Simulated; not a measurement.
VO$_{2}$:
```xyz
12
Lattice="4.7950 0.0000 0.0000 0.0000 4.7950 0.0000 0.0000 0.0000 4.7950" Properties=species:S:1:pos:R:3 pbc="T T T"
V      0.0000     2.3975     2.3975
V      2.3975     2.3975     0.0000
V      2.3975     0.0000     2.3975
V      0.0000     0.0000     0.0000
O      1.6539     0.7436     4.0514
O      3.1411     4.0514     0.7436
O      0.7436     4.0514     1.6539
O      4.0514     0.7436     3.1411
O      4.0514     1.6539     0.7436
O      0.7436     3.1411     4.0514
O      3.1411     3.1411     3.1411
O      1.6539     1.6539     1.6539
```
The run is spin-polarised.

This is the PBE-relaxed structure.

Question: All from PBE in a plane-wave PAW code, unless another level is named. Estimate the magnetic order.

Answer: ferromagnetic.

Space group Pa-3. The start of the workflow was typed in or built on a structure type; neither database checked (COD, Materials Project) lists it. COD files the formula under space group No. 10, 12, 14, 136, so this cell is another polymorph or a model. Its standing as an ambient phase is unchecked. The cell was relaxed with PBE under the symmetry of its start; whether a distortion lowers the energy is not shown. The final state is ferromagnetic, chosen from 2 collinear starts compared on coarse meshes (ties went to the first, and starts can fall back to one state), not a proven ground state. The volume moved by -22 % from the start of the relaxation. No Hubbard U is applied.

Potentials: the later of the program's two PAW sets.
